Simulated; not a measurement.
Method: PBEsol, scalar-relativistic; no spin polarisation; PAW, 420 eV, 12×12×12 k-mesh, Gaussian smearing of 0.05 eV. The datasets are the program's generated set soft_2.

The calculation on XBr2, where X is one element, gave:

```yaml
Space_group: I4/mmm (No. 139)
Conventional_cell: a = 3.604 Å, b = 3.604 Å, c = 12.517 Å, α = 90.00°, β = 90.00°, γ = 90.00°
Volume: 27.10 Å³/atom
Band_gap: zero (metallic)
Density_of_states_at_the_Fermi_level: about 0.7 states/(eV·atom)
f_electrons_orthogonalised_atomic_orbitals: X 0.61
Formation_energy_from_the_elements_0_K_uncorrected: -1.33 eV/atom
```

Sites: X on 2a, Br on 4e.

Which element is X?
A. Ra
B. Pa
C. Th
D. Ac

C. X is Th, so the compound is ThBr2.

The cell came from substitution into a structure type; whether the compound takes it is for experiment to say.

These numbers lack spin–orbit coupling. The structure is layered, and this functional has no dispersion term, so the layers' spacing is poorly fixed, often too long, and so is what hangs on it. Compounds of this kind are often insulators, so the metal found may come from the functional, which lacks a U or exact exchange, or from the structure.

Wall time of the runs with 3 atoms in the input, where recorded: PBEsol single point, 18 s; PBEsol fixed-volume relaxation (4 runs), 19 to 22 s each. They ran on 4 threads of Intel Xeon Platinum 8259CL (Skylake/Cascade Lake). The times give a sense of scale, and aren't a controlled comparison. The hosts were shared, so the times are rough. The program was a development build.
